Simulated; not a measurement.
# Profile along the Cu–Cu line in Cu3Ge (space group Pmmn)

Cu$_{3}$Ge (space group Pmmn)

```
Cu3Ge
1.0
    4.10605     0.00000     0.00000
    0.00000     5.14494     0.00000
    0.00000     0.00000     4.46704
Cu Ge
6 2
Direct
  0.00000   0.50000   0.16652
  0.50000   0.00000   0.83348
  0.50000   0.24857   0.33689
  0.50000   0.75143   0.33689
  0.00000   0.25143   0.66311
  0.00000   0.74857   0.66311
  0.50000   0.50000   0.82781
  0.00000   0.00000   0.17219
```

Fields along a shortest Cu–Cu line of a (010) plane (2.52 Å), from Cu to Cu, interpolated on the slice's grid (step about 0.2 Å). The numbers are results of LDA (plane waves to 420 eV, PAW, scalar-relativistic), not measurements. k mesh 11×9×11. These are valence fields of a PAW run, semicore shells included where kept as valence: close to a nucleus they are smooth pseudo fields. Cu3Ge is run without spin polarisation. Cu3Ge was relaxed with its symmetry unable to fall. This structure of Cu3Ge comes from the Materials Project and wasn't matched to a measured cell, so whether it has been observed is unchecked.

```json
[
 {"distance from Cu (Å)": "0.00", "valence electron density (e/Å³)": "69.57", "electron localisation function": "x"},
 {"distance from Cu (Å)": "0.13", "valence electron density (e/Å³)": "59.72", "electron localisation function": "x"},
 {"distance from Cu (Å)": "0.25", "valence electron density (e/Å³)": "37.90", "electron localisation function": "x"},
 {"distance from Cu (Å)": "0.38", "valence electron density (e/Å³)": "18.81", "electron localisation function": "x"},
 {"distance from Cu (Å)": "0.50", "valence electron density (e/Å³)": "7.99", "electron localisation function": "0.36"},
 {"distance from Cu (Å)": "0.63", "valence electron density (e/Å³)": "3.27", "electron localisation function": "0.24"},
 {"distance from Cu (Å)": "0.76", "valence electron density (e/Å³)": "1.40", "electron localisation function": "0.20"},
 {"distance from Cu (Å)": "0.88", "valence electron density (e/Å³)": "0.66", "electron localisation function": "0.18"},
 {"distance from Cu (Å)": "1.01", "valence electron density (e/Å³)": "0.40", "electron localisation function": "0.18"},
 {"distance from Cu (Å)": "1.13", "valence electron density (e/Å³)": "0.32", "electron localisation function": "0.21"},
 {"distance from Cu (Å)": "1.26", "valence electron density (e/Å³)": "0.30", "electron localisation function": "0.22"},
 {"distance from Cu (Å)": "1.39", "valence electron density (e/Å³)": "0.32", "electron localisation function": "0.21"},
 {"distance from Cu (Å)": "1.51", "valence electron density (e/Å³)": "0.40", "electron localisation function": "0.18"},
 {"distance from Cu (Å)": "1.64", "valence electron density (e/Å³)": "0.66", "electron localisation function": "0.18"},
 {"distance from Cu (Å)": "1.76", "valence electron density (e/Å³)": "1.40", "electron localisation function": "0.20"},
 {"distance from Cu (Å)": "1.89", "valence electron density (e/Å³)": "3.28", "electron localisation function": "0.24"},
 {"distance from Cu (Å)": "2.02", "valence electron density (e/Å³)": "8.00", "electron localisation function": "0.36"},
 {"distance from Cu (Å)": "2.14", "valence electron density (e/Å³)": "18.83", "electron localisation function": "x"},
 {"distance from Cu (Å)": "2.27", "valence electron density (e/Å³)": "37.97", "electron localisation function": "x"},
 {"distance from Cu (Å)": "2.39", "valence electron density (e/Å³)": "59.89", "electron localisation function": "x"},
 {"distance from Cu (Å)": "2.52", "valence electron density (e/Å³)": "70.11", "electron localisation function": "x"}
]
```

x: too close to a nucleus for the ELF to mean much.

Density on the Cu–Cu line (2.52 Å) at its midpoint: 0.30 e/Å³. ELF at that point: 0.2.
